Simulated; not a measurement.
GaS:
Space group P6₃/mmc (No. 194); a = 3.537 Å, b = 3.537 Å, c = 15.238 Å, α = 90.00°, β = 90.00°, γ = 120.00°

```tsv
atom	site	symmetry	x	y	z
Ga	4f	3m.	0.3333	0.6667	0.1709
S	4f	3m.	0.6667	0.3333	0.1002
```

Relaxed with LDA.

**Question.** Decompose the optical modes at the zone centre into irreducible representations, and say which are infrared and Raman allowed.

**Answer.** Point group 6/mmm: Γ_opt = 2A1g + A2u + 2B1g + 2B2u + 2E1g + E1u + 2E2g + 2E2u. Infrared: A2u, E1u. Raman: A1g, E1g, E2g.

**Question.** Assign frequencies (DFPT, plane-wave PAW LDA; without the LO–TO term).

**Answer.** E2g 23, B1g 43, E2u 70, E1g 72, B2u 182, A1g 188, E2u 294, E1g 295, E1u 299, E2g 300, A2u 323, B1g 339, B2u 364, A1g 364 cm⁻¹.

Subscripts of B labels follow the axes of the standard setting.

Space group P6_3/mmc. Symmetry was held in the LDA relaxation. A crystal of weakly bound layers computed without a dispersion correction: the cell and the soft elastic constants depend strongly on that.

Potentials: the later of the program's two PAW sets.
